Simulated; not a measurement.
According to PBE (plane waves, PAW), RuSe2 in the cubic phase (Pa-3; Ru on 4a, Se on 8c) relaxes to a = 5.998 Å. Ru has 6 nearest neighbours from 2.49 Å (octahedral); Se has 4 nearest neighbours from 2.49 Å (tetrahedral). Against the elements it lies at -0.42 eV/atom, with no fitted shifts.

The Kohn–Sham gap is 0.26 eV (indirect). The valence maximum lies on the Γ–X line, 82 % of the way from Γ and the conduction minimum at Γ.

The first step of the workflow began from a Materials Project structure, measured or hypothetical; the Crystallography Open Database files this formula in space group No. 205, but the cells were not matched. Whether it is the stable phase at ambient conditions was not checked. The cell was relaxed with PBE under the symmetry of its start; whether a distortion lowers the energy is not shown. No spin polarisation was allowed. The references are the lowest solids computed at this level, not always the standard phases. Scalar-relativistic: spin–orbit coupling is off unless named, which matters more the heavier the elements.

Potentials: the earlier of the program's two PAW sets.
